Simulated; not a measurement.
NbAl3 (I4/mmm), relaxed with PBEsol (plane waves, PAW): a = 3.8237 Å, b = 3.8237 Å, c = 8.5685 Å, α = 90.00°, β = 90.00°, γ = 90.00°.

| Item | Value |
|---|---|
| ΔH_f (eV/atom) | -0.42 |
| B₀ by P(V) fit (GPa) | 133 |
| highest Γ mode, no LO–TO term (cm⁻¹) | 360 |

### Question
The same phase is relaxed and computed with r²SCAN in the same code. What are the cell and these values now?

### Answer
a = 3.834 Å, b = 3.834 Å, c = 8.577 Å, α = 90.00°, β = 90.00°, γ = 90.00°.

* **ΔH_f (eV/atom)**: -0.48
* **B₀ by P(V) fit (GPa)**: 136
* **highest Γ mode, no LO–TO term (cm⁻¹)**: 366

Standing as an ambient phase not checked: NbAl3, I4/mmm (Al on 2b, Al on 4d, Nb on 2a). Perhaps ordered models of mixed-site phases: NbAl3, I4/mmm (Al on 2b, Al on 4d, Nb on 2a). All cells were relaxed under the symmetry of their starts (and spin orders); stability against distortions was not tested throughout. Rows with no word on spin ran without spin polarisation. Spin–orbit coupling is left out wherever it is not named.

Potentials: the later of the program's two PAW sets.

The program is a plane-wave DFT code.

Formation energies count from the lowest solids of the elements computed at the same level, not from gases.
